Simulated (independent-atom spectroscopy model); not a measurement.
Calculated: angle-resolved photoelectron peak ratio of a uniform film on a substrate, with effective attenuation lengths from TPP-2M inelastic mean free paths (nominal band gaps) corrected for elastic scattering by the single-scattering albedo, Dirac-Hartree-Slater cross sections, magic-angle geometry in the dipole approximation. Angles are from the surface normal. Film HfO₂ (9.57 g/cm³) on GaN (6.15 g/cm³), photon energy 1486.7 eV, peaks Hf 4d5/2 (film) and Ga 2p3/2 (substrate).

Attenuation lengths: 1.66 nm for the film peak in the film, 0.685 nm for the substrate peak in the film and 0.707 nm in the substrate.

Q: The model is R = R∞·[1 − exp(−d/(L_f cos θ))]/exp(−d/(L_s cos θ)), with L_f and L_s the lengths of the film and substrate peaks in the film, and R∞ = 0.6019 the ratio of the two bulk signals. How thick is the film?

```
emission angle (°)  film/substrate ratio
                 0                 0.380
                10                 0.390
                20                 0.421
                30                 0.485
                40                 0.604
                45                 0.703
                50                 0.848
                55                  1.07
```

A: d = 0.55 nm. At normal emission 1 − exp(−d/L_f) = 0.283 and exp(−d/L_s) = 0.448, which gives R ≈ 0.380.
